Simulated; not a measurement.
SnS:
```xyz
8
Lattice="11.4106 0.0000 0.0000 0.0000 3.9595 0.0000 0.0000 0.0000 4.5271" Properties=species:S:1:pos:R:3 pbc="T T T"
Sn     7.1037     0.9899     1.6350
Sn     4.3068     2.9697     2.8921
Sn    10.0121     2.9697     3.8986
Sn     1.3985     0.9899     0.6285
S      3.9713     0.9899     0.0803
S      7.4393     2.9697     4.4469
S      1.7340     2.9697     2.3438
S      9.6766     0.9899     2.1833
```

Relaxed with r²SCAN+D4.

### Question
Decompose the optical modes at the zone centre into irreducible representations, and say which are infrared and Raman allowed.

### Answer
Point group mmm: Γ_opt = 4Ag + 2Au + 2B1g + 3B1u + 4B2g + B2u + 2B3g + 3B3u. Infrared: B1u, B2u, B3u. Raman: Ag, B1g, B2g, B3g.

### Question
Assign frequencies (DFPT, the unnamed program at the r²SCAN+D4 level (PAW); without the LO–TO term).

### Answer
Ag 38, B3g 41, B2g 45, Au 63, B1g 68, B3u 78, Ag 90, B2g 92, B1u 94, B2u 174, B3g 183, B1u 199, Ag 202, B3u 205, Au 206, B1g 214, B1u 231, Ag 231, B2g 237, B3u 238, B2g 295 cm⁻¹.

Subscripts of B labels follow the axes of the standard setting.

Space group Pnma. Symmetry was held in the r²SCAN+D4 relaxation; of distortions, only those at the zone centre were tested. Spin–orbit coupling is left out wherever it is not named.

Potentials: the earlier of the program's two PAW sets.
